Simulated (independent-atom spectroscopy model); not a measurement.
# X-ray reflectivity of BN / SiO₂

Calculated: specular X-ray reflectivity by Parratt recursion with Névot-Croce roughness and Henke factors; no beam divergence or background; θ is the grazing angle of incidence, not 2θ. Photon energy 8047.8 eV; layers from the top.

| layer | density (g/cm³) | thickness (nm) | roughness of its top (nm) |
| --- | --- | --- | --- |
| BN | 1.85 | 53 | 0.12 |
| SiO₂ | 2.2 | substrate | 0.63 |

| θ (°) | log₁₀ R |
| --- | --- |
| 0.07 | 0.00 |
| 0.09 | 0.00 |
| 0.11 | 0.00 |
| 0.13 | 0.00 |
| 0.15 | 0.00 |
| 0.17 | 0.00 |
| 0.19 | -0.01 |
| 0.21 | -0.07 |
| 0.23 | -1.89 |
| 0.25 | -1.02 |
| 0.27 | -1.40 |
| 0.29 | -1.96 |
| 0.31 | -1.61 |
| 0.33 | -1.83 |
| 0.35 | -2.37 |
| 0.37 | -2.13 |
| 0.39 | -2.09 |
| 0.41 | -2.48 |
| 0.43 | -2.68 |
| 0.45 | -2.43 |
| 0.47 | -2.51 |
| 0.49 | -2.91 |
| 0.51 | -2.92 |
| 0.53 | -2.72 |
| 0.55 | -2.85 |
| 0.57 | -3.22 |
| 0.59 | -3.15 |
| 0.61 | -2.99 |
| 0.63 | -3.12 |
| 0.65 | -3.46 |
| 0.67 | -3.37 |
| 0.69 | -3.22 |
| 0.71 | -3.35 |
| 0.73 | -3.66 |
| 0.75 | -3.58 |
| 0.77 | -3.43 |
| 0.79 | -3.54 |
| 0.81 | -3.83 |
| 0.83 | -3.77 |
| 0.85 | -3.61 |

The reflectivity stays below one half from 0.23° on. Away from its ends the grid shows 9 minima deeper than 0.02 in log₁₀ R, and log₁₀ R is -3.6 at 0.85°.
